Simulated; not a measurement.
MoSe2:
```cif
data_Mo2Se4
_chemical_formula_sum 'Mo2 Se4'
_space_group_name_H-M_alt 'P 1'
_space_group_IT_number 1
_cell_length_a 3.30774
_cell_length_b 3.30774
_cell_length_c 13.16883
_cell_angle_alpha 90.000
_cell_angle_beta 90.000
_cell_angle_gamma 120.000
loop_
_space_group_symop_operation_xyz
  'x, y, z'
loop_
_atom_site_label
_atom_site_type_symbol
_atom_site_fract_x
_atom_site_fract_y
_atom_site_fract_z
_atom_site_occupancy
Mo1 Mo 0.66667 0.33333 0.25000 1
Mo2 Mo 0.33333 0.66667 0.75000 1
Se1 Se 0.33333 0.66667 0.37570 1
Se2 Se 0.66667 0.33333 0.62430 1
Se3 Se 0.66667 0.33333 0.87570 1
Se4 Se 0.33333 0.66667 0.12430 1
```

Relaxed with r²SCAN+D4. 

Question: HSE06 on this cell (PAW) gives a gap of 1.42 eV. What does r²SCAN+D4 give?

Answer: 1.03 eV.

Cost on shared cores: the r²SCAN+D4 run (SCF on a 10×10×2 mesh, then bands and DOS) very roughly 2.0 core-minutes, the HSE06 run (SCF on 6×6×2, then a few points) roughly 6 core-minutes; the tasks are unlike.

Space group P6_3/mmc. The cell was relaxed with r²SCAN+D4 under the symmetry of its start. No spin polarisation was allowed. Scalar-relativistic: spin–orbit coupling is off unless named, which matters more the heavier the elements.

Potentials: the later of the program's two PAW sets.

The program is a plane-wave DFT code.
